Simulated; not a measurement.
# PaTe (PtS-type structure)

Method: PBEsol, scalar-relativistic; collinear spin; PAW, 420 eV, Γ-centred 8×8×4 mesh, 0.05 eV Gaussian smearing. The datasets are the program's generated set soft_2.

```yaml
crystal:
  lattice:
    - [3.78460, 0.00000, 0.00000]
    - [0.00000, 3.78460, 0.00000]
    - [0.00000, 0.00000, 9.70896]
  atoms:
    - { symbol: Pa, position: [0.00000, 0.50000, 0.00000] }
    - { symbol: Pa, position: [0.50000, 0.00000, 0.50000] }
    - { symbol: Te, position: [0.00000, 0.00000, 0.25000] }
    - { symbol: Te, position: [0.00000, 0.00000, 0.75000] }
```

This is a trial structure: such lanthanide and actinide compounds mostly take the rock-salt structure.

Magnetic state: ferromagnetic, site spin moments Pa 1.00 μB.

At this volume the pressure is -3.6 GPa, so the search was stopped short, and this level's equilibrium lies at a smaller volume.

Path: Γ–X–M–Γ–Z–R–A–Z | X–R | M–A, with Γ = (0.000, 0.000, 0.000), X = (0.000, 0.500, 0.000), M = (0.500, 0.500, 0.000), Z = (0.000, 0.000, 0.500), R = (0.000, 0.500, 0.500), A = (0.500, 0.500, 0.500) in reciprocal vectors of the calculation's cell.

Problem. Is it a metal or an insulator, and if it has a gap, where are the band edges on this path?

Solution. A metal: bands cross the Fermi level.

Levels between -3 and 2 eV from the Fermi level at the path's named points:
```tsv
point	spin	below E_F (eV)	above E_F (eV)
Γ	up	-2.62 -2.23 -1.75 -1.75 -1.52 -1.43 -1.21 -1.21 -0.20 -0.16 -0.06	0.10 0.33 0.33 0.37 0.37 0.52 0.52 0.52 0.54 0.98 1.59 1.59
Γ	down	-2.49 -1.73 -1.66 -1.66 -1.08 -1.02 -1.02 -0.80	0.28 0.40 0.52 0.62 0.83 0.83 0.87 0.87 0.95 0.97 1.11 1.11 1.32
X	up	-1.24 -1.00 -0.98 -0.34 -0.10 -0.06	0.01 0.16 0.20 0.24 0.38 0.52 0.52 0.66 0.67 0.80 0.82 0.91 1.22 1.54 1.96
X	down	-1.14 -0.77 -0.54	0.22 0.42 0.56 0.60 0.62 0.66 0.80 0.88 0.92 0.97 1.04 1.27 1.27 1.36 1.57 1.59 1.88
M	up	-2.07 -1.09 -1.09 -0.82 -0.01	0.06 0.07 0.18 0.27 0.27 0.42 0.56 0.63 0.69 0.69 0.69 0.87 0.87 1.17
M	down	-1.91 -0.72 -0.72 -0.49	0.40 0.65 0.71 0.71 0.87 0.88 0.93 1.06 1.07 1.13 1.13 1.20 1.37 1.37 1.63
Z	up	-1.64 -1.64 -1.60 -1.60 -1.32 -1.32 -0.85 -0.85 -0.02 -0.02	0.34 0.34 0.37 0.37 0.53 0.53 0.56 0.56 0.64 0.64 0.90 0.90
Z	down	-1.54 -1.54 -1.17 -1.17 -1.16 -1.16 -0.29 -0.29	0.55 0.55 0.87 0.87 0.88 0.88 0.96 0.96 0.98 0.98 1.10 1.10 1.55 1.55
R	up	-2.37 -1.29 -1.03 -0.95 -0.62 -0.12 -0.05	0.04 0.04 0.06 0.24 0.35 0.37 0.38 0.53 0.74 0.80 0.81 0.82 1.82 1.86 1.93
R	down	-2.22 -1.19 -0.72 -0.57	0.04 0.37 0.41 0.48 0.62 0.72 0.78 0.80 0.83 0.89 0.98 1.13 1.35 1.36 1.40
A	up	-0.47 -0.47 -0.43 -0.43	0.07 0.07 0.14 0.14 0.21 0.21 0.57 0.57 0.69 0.69 0.80 0.80 0.89 0.89
A	down	-0.11 -0.11 -0.09 -0.09	0.55 0.55 0.68 0.68 0.87 0.87 1.07 1.07 1.13 1.13 1.29 1.29 1.41 1.41
```

No spin–orbit coupling, a notable omission for heavy elements. The run wasn't fully tested for a lower electronic state. Site moments are of spin, integrated over atomic spheres. No antiparallel order was tried.

The run behind this (4 atoms in its input, 3 SCF iterations) needed 38 s (wall time) on 4 threads (processor not recorded). The program was a development build.
